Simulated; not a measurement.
A starting guess for YSi2:

```
CELL_PARAMETERS angstrom
     -4.13314     4.13314     3.32567
      4.13314    -4.13314     3.32567
      4.13314     4.13314    -3.32567
ATOMIC_POSITIONS crystal
  Si 0.65800 0.15800 0.81600
  Si 0.84200 0.65800 0.50000
  Si 0.15800 0.34200 0.50000
  Si 0.34200 0.84200 0.18400
  Y  0.25000 0.25000 0.00000
  Y  0.75000 0.75000 0.00000
```

**Question.** What pressure and largest force component does PBE (plane waves, PAW) find here?

**Answer.** -10.6 GPa and 0.36 eV/Å.

**Question.** Cell and atoms are relaxed under the start's symmetry. What changes?

**Answer.** The volume shrinks by 44.0 % and the energy changes by -1615 meV/atom; space group P4/mmm (from I4/mcm). Structure at the end of this first relaxation, on a coarse k-mesh:
```
CELL_PARAMETERS angstrom
     -2.65166     2.65166     4.52691
      2.65166    -2.65166     4.52691
      2.65166     2.65166    -4.52691
ATOMIC_POSITIONS crystal
  Si 0.74999 0.24999 0.99997
  Si 0.75001 0.74999 0.50000
  Si 0.24999 0.25001 0.50000
  Si 0.25001 0.75001 0.00003
  Y  0.25000 0.25000 0.00000
  Y  0.75000 0.75000 0.00000
```

The cell is a constructed one: a structure type filled with these elements; neither database checked (COD, Materials Project) lists it. COD files the formula under space group No. 191, so this cell is another polymorph or a model. Its standing as an ambient phase is unchecked. The PBE relaxation kept the symmetry of its start; whether a distortion lowers the energy is not shown. No spin polarisation was allowed.

Potentials: the later of the program's two PAW sets.
